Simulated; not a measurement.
A starting guess for C:

```yaml
crystal:
  lattice:
    - [-1.26500, 1.26500, 4.40000]
    - [1.26500, -1.26500, 4.40000]
    - [1.26500, 1.26500, -4.40000]
  atoms:
    - { symbol: C, position: [0.41650, 0.41650, 0.00000] }
    - { symbol: C, position: [0.16650, 0.66650, 0.50000] }
    - { symbol: C, position: [0.33350, 0.83350, 0.50000] }
    - { symbol: C, position: [0.58350, 0.58350, 0.00000] }
```

What pressure and largest force component does plane-wave PAW PBE find here?

-5.9 GPa and 1.88 eV/Å.

Cell and atoms are relaxed under the start's symmetry. What changes?

The volume shrinks by 1.1 % and the energy changes by -27 meV/atom; space group I4_1/amd. Structure at the end of this relaxation, on a 13×13×13 k-mesh:
```yaml
crystal:
  lattice:
    - [-1.26822, 1.26822, 4.33052]
    - [1.26822, -1.26822, 4.33052]
    - [1.26822, 1.26822, -4.33052]
  atoms:
    - { symbol: C, position: [0.41385, 0.41385, 0.00000] }
    - { symbol: C, position: [0.16385, 0.66385, 0.50000] }
    - { symbol: C, position: [0.33615, 0.83615, 0.50000] }
    - { symbol: C, position: [0.58615, 0.58615, 0.00000] }
```

The start of the workflow was typed in or built on a structure type; the Crystallography Open Database files this formula in space group No. 141, but the cells were not matched. It is a hypothetical network of three-coordinated carbon, not a phase usual at ambient conditions (space group No. 194, 227). Symmetry was held in the PBE relaxation; whether a distortion lowers the energy is not shown.

Potentials: the earlier of the program's two PAW sets.
